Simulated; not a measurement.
MgF₂ (rutile), relaxed and computed with several functionals (plane waves, PAW). Much of their spread follows the volume that each gives.

```csv
functional,V (Å³/atom),B₀ by P(V) fit (GPa)
LDA,10.42,?
HSE06,10.96,99.6
PBEsol,10.99,97.2
PBE,11.38,90.4
```

**Question.** Fit a straight line to ln B₀ against ln V and predict the withheld value.

**Answer.** Least squares on the 3 shown rows: ln B₀ = -2.37 × ln V + (10.267), with a scatter of 1 %. For LDA this gives 111. The run itself gave 112, within the scatter.

All cells were relaxed under the symmetry of their starts (and spin orders); stability against distortions was not tested throughout.

Potentials: the later of the program's two PAW sets.

The program is a plane-wave DFT code.
